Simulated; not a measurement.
With DFT-PBE with PAW potentials, Mg2BeN2 in the tetragonal phase (I4/mmm; Mg on 4e, Be on 2a, N on 4e) relaxes to a = 3.139 Å, c = 11.031 Å. Mg has 5 nearest neighbours from 2.17 Å (square pyramidal); Be has 2 nearest neighbours from 1.53 Å (linear). Its formation energy from the elements is -0.74 eV/atom, with no fitted shifts.

The Kohn–Sham gap is 0.92 eV (indirect). The valence maximum lies on the M–S line, 49 % of the way from M and the conduction minimum at Γ. Electrons at the band edge weigh 0.17, 0.17, 0.28 mₑ (principal values).

The bulk modulus is 115 GPa.

The start of the workflow was typed in or built on a structure type; neither database checked (COD, Materials Project) lists it. Whether it is the stable phase at ambient conditions was not checked. The PBE relaxation kept the symmetry of its start; whether a distortion lowers the energy is not shown. The references are the lowest solids computed at this level, not always the standard phases (solids in place of the gases).

Potentials: the earlier of the program's two PAW sets.
